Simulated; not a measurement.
B2O3:
Space group P3₁21 (No. 152); a = 4.3481 Å, b = 4.3481 Å, c = 8.3691 Å, α = 90.00°, β = 90.00°, γ = 120.00°

```
atom  site  symmetry       x       y       z
----  ----  --------  ------  ------  ------
B       6c         1  0.3985  0.1662  0.1081
O       6c         1  0.1469  0.5490  0.4603
O       3a       .2.  0.1592  0.1592  0.0000
```

Relaxed at zero pressure with DFT-PBEsol with PAW potentials.

Problem. The volume is lowered by 6 % and shape and atoms relax at that volume. What pressure results, and how do the axes share the change?

Solution. 2.9 GPa; a -1.1 %, b -1.1 %, c -3.9 %; the energy rises by 4 meV/atom.

Problem. The gap sampled on the k-mesh is 6.38 eV before. And after?

Solution. 6.49 eV.

Problem. Give the new structure.

Solution. 
Space group P3₁21 (No. 152); a = b = 4.300 Å, c = 8.045 Å, α = β = 90.00°, γ = 120.00°

```json
[
 {"atom": "B", "site": "6c", "symmetry": "1", "x": "0.3951", "y": "0.1517", "z": "0.1067"},
 {"atom": "O", "site": "6c", "symmetry": "1", "x": "0.1660", "y": "0.5619", "z": "0.4584"},
 {"atom": "O", "site": "3a", "symmetry": ".2.", "x": "0.1442", "y": "0.1442", "z": "0.0000"}
]
```

The phase is kept; no other phase was compared at this pressure.

Space group P3_121. The first step of the workflow began from a Materials Project structure, measured or hypothetical; the Crystallography Open Database files this formula in space group No. 152, but the cells were not matched. Its standing as an ambient phase is unchecked. The cell was relaxed with PBEsol under the symmetry of its start; phonons on a q-mesh show no instability.

Potentials: the earlier of the program's two PAW sets. The files were generated under PBE; for other functionals the program regenerates the frozen cores, and for LDA and PBEsol the local potential too.
